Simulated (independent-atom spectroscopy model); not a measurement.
## X-ray fluorescence of Cs₂NaScBr₆

Material: Cs₂NaScBr₆, density 3.769 g/cm³ (from a DFT-relaxed cell). Calculated with the Sherman equation for a thick sample under monochromatic light: primary fluorescence only, ideal detector. Only a fixed set of main lines is modelled (Kα, Kβ; from Sc Lℓ, Lη, Lα, Lβ1-4,6,15, Lγ1-3; from Gd Mα and Mβ, which are rough), and Siegbahn partners within 80 eV are merged at their weighted mean. Lines under 1 keV or 0.3 % are left out.

Conditions: 59.54 keV photons, incidence 60°, take-off 40° from the surface.

```tsv
energy (keV)	assignment	relative intensity	depth (μm)
4.285	Cs Lα1,2	0.42	4.1
11.908	Br Kα1,2	16.4	28
13.290	Br Kβ1,3	3.3	36
30.625	Cs Kα2	52.8	110
30.973	Cs Kα1	100.0	110
34.964	Cs Kβ1,3	37.7	140
35.819	Cs Kβ2	8.3	150
```

The depth is the 1/e sampling depth of each line in this geometry.

Problem. How do the shares of the listed intensity compare with the atomic fractions?

Solution. Cs: 91.0 % of the intensity, 20.0 % of the atoms; Br: 9.0 % of the intensity, 60.0 % of the atoms. Excitation, fluorescence yield and absorption in the matrix differ from line to line. No peak is listed for Na, Sc (not excited, outside the range or under the cut).
